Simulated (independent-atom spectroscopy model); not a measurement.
**Microprobe k-ratios of Li₂Ti₃O₇**

Material: Li₂Ti₃O₇, density 3.43 g/cm³ (from a DFT-relaxed cell). Simulated microprobe data: single-scattering Monte Carlo (8000 tracks, Dirac elastic cross sections, Joy-Luo stopping), k-ratios against notional pure-element standards, absorption on the way out, no fluorescence or Coster-Kronig feeding. H to Be give no line. Absorption of lines under 1 keV comes from tables that are poor there, so their k-ratios are uncertain by tens of per cent; lines near an edge of the matrix are ill-defined too.

Beam 20 keV at normal incidence, take-off angle 52.5°.

| line | mass share (%) | k-ratio | k / mass fraction | escaping fraction | mean depth (nm) |
| --- | --- | --- | --- | --- | --- |
| Ti Kα | 53.3 | 0.487 | 0.91 | 0.97 | 790 |
| O Kα | 41.5 | 0.0703 | 0.17 | 0.09 | 970 |

Run: 0.94 s of CPU time on 1 thread of Intel(R) Xeon(R) Processor @ 2.60GHz (shared host), peak memory 0.87 GiB. The time includes the standards where they had not yet been cached.
